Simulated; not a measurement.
# Data sheet: As$_{2}$Pt (DFT)

As$_{2}$Pt:
```
As2Pt
1.0
    5.97956     0.00000     0.00000
    0.00000     5.97956     0.00000
    0.00000     0.00000     5.97956
Pt As
4 8
Direct
  0.00000   0.00000   0.00000
  0.50000   0.00000   0.50000
  0.50000   0.50000   0.00000
  0.00000   0.50000   0.50000
  0.38382   0.38382   0.38382
  0.11618   0.61618   0.88382
  0.88382   0.11618   0.61618
  0.61618   0.88382   0.11618
  0.61618   0.61618   0.61618
  0.88382   0.38382   0.11618
  0.11618   0.88382   0.38382
  0.38382   0.11618   0.88382
```

Space group Pa-3 (No. 205); conventional cell a = 5.980 Å, b = 5.980 Å, c = 5.980 Å, α = 90.00°, β = 90.00°, γ = 90.00°.

Method: HSE06 (plane waves, PAW). Structure relaxed to zero pressure with the same functional. Other levels are named where they apply.

**Cell and energy**

- Volume per atom: 17.82 Å³
- Density: 10.72 g/cm³

**Electronic structure**

Band gap: 0.69 eV (indirect)
Valence-band maximum: off the standard path, at k = (0.000, 0.357, 0.378) in fractions of the reciprocal vectors
Conduction-band minimum: at R
Smallest direct gap on the standard path: 1.50 eV
Gap with spin–orbit coupling: 0.72 eV (at the special points and the edges found without it)

**Mechanics**

Bulk modulus (Birch–Murnaghan fit): 160 GPa
Pressure derivative B′: 5.0

**Charges**

- Bader charges = Pt -0.41, As +0.21 e

The HSE06 relaxation kept the symmetry of its start. The run is not spin-polarised. The hybrid was solved on a coarse mesh, the path and, where they were found, the r²SCAN edge points; its band edges are the extreme levels among these. Scalar-relativistic: spin–orbit coupling is off unless named, which matters more the heavier the elements.

Potentials: the later of the program's two PAW sets.
